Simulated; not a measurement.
VO2 (rutile)

```xyz
6
Lattice="4.5414 0.0000 0.0000 0.0000 4.5414 0.0000 0.0000 0.0000 2.8318" Properties=species:S:1:pos:R:3 pbc="T T T"
V      0.0000     0.0000     0.0000
V      2.2707     2.2707     1.4159
O      1.3639     1.3639     0.0000
O      3.6346     0.9067     1.4159
O      0.9067     3.6346     1.4159
O      3.1774     3.1774     0.0000
```

Two coordinates are scanned: the volume, and the ratio of the stretch along z (the conventional c axis) to the stretch across it. Atoms keep their fractional coordinates.

All values below come from r2SCAN (plane waves to 500 eV, PAW, scalar-relativistic). k mesh 10×10×16 (Γ-centred), Fermi-Dirac smearing 0.05 eV. Compression counts positive. As the atoms are clamped, bonds stretch with the cell, which overstates energies and stresses. With partly filled bands, the response to shear is sensitive to the k mesh, so small differences along c/a are uncertain. Relaxed VO2 ends ferromagnetic. The PAW data are the program's earlier set. This is a high-temperature form of VO2. VO2 is run spin-polarised and with no Hubbard U. VO2 was relaxed with its symmetry unable to fall. Other magnetic orders were not checked, so this need not be the ground state.

At one point of the scan the stress tensor (GPa) is:

```
  -17.4      0.0      0.0
    0.0    -17.4      0.0
    0.0      0.0     21.7
```

Problem. Which point is it?
A. V/V₀ = 0.960, (c/a)/(c/a)₀ = 0.940
B. V/V₀ = 0.980, (c/a)/(c/a)₀ = 0.880
C. V/V₀ = 1.040, (c/a)/(c/a)₀ = 0.880
D. V/V₀ = 1.000, (c/a)/(c/a)₀ = 0.940

Solution. C, V/V₀ = 1.040, (c/a)/(c/a)₀ = 0.880

(A scan under strain: stresses follow from slopes of the energy per volume, elastic moduli from its curvatures.)
